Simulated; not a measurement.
# antiNiAs-structured RaS

Computed with an electronic-structure code (plane waves, PAW, 600 eV cutoff): PBEsol, scalar-relativistic, no spin polarisation, 6×6×4 k-mesh, Gaussian smearing of 0.05 eV. The datasets are the program's generated set soft_2.

```
CELL_PARAMETERS angstrom
4.46840 0.00000 0.00000
-2.23420 3.86974 0.00000
0.00000 0.00000 7.85992
ATOMIC_POSITIONS crystal
Ra 0.33333 0.66667 0.25000
Ra 0.66667 0.33333 0.75000
S 0.00000 0.00000 0.00000
S 0.00000 0.00000 0.50000
```

This is a trial structure: the heavier alkaline earths' oxides and chalcogenides take the rock-salt structure.

Cell and atoms are those of this level's equilibrium.

The cell has space group P6_3/mmc (read at 0.01 Å). In it the stress is 0.02, 0.02, -0.04, 0.00, 0.00, 0.00 GPa and the largest force component 0.000 eV/Å. Each change below starts from this cell, without further relaxation. Stress is in GPa, positive in compression, in the order xx, yy, zz, yz, xz, xy; energies are counted from the cell above.

One atom was moved along a Cartesian axis, and these forces appeared. Which atom, and about how far?
```tsv
atom	Fx (eV/Å)	Fy	Fz
Ra1	0.012	0.000	0.000
Ra2	-0.143	0.005	0.000
S3	0.066	-0.003	0.004
S4	0.066	-0.003	-0.004
```

Atom 2 (Ra) is moved by 0.05 Å along x; the energy changes by 3.6 meV per cell.

What stress follows from an engineering strain of 2 % in xy, atoms carried along?

0.02, 0.03, -0.04, 0.00, 0.00, -0.33 GPa; the energy changes by 2.8 meV per cell. The gap on the mesh goes from 2.03 eV to 2.01 eV.
```tsv
atom	Fx (eV/Å)	Fy	Fz
Ra1	0.038	-0.002	0.000
Ra2	-0.038	0.002	0.000
S3	0.000	0.000	0.000
S4	0.000	0.000	0.000
```
The change of the stress over the strain gives a clamped-atom stiffness of about 16.5 GPa for this component.
In a harmonic crystal the energy would rise by V(½Cε² − σ₀ε), with σ₀ the stress of the unstrained cell, = 2.8 meV, which matches.

Kohn–Sham gaps of semilocal functionals lie under measured ones, often by a third or more. Spin–orbit coupling, which matters for such heavy elements, is left out.

Time and hardware: 3 timed runs behind this (PBEsol single point; inputs of 4 atoms) took 12 to 27 s of wall time each, on 4 threads (processor not recorded). The program was a development build.
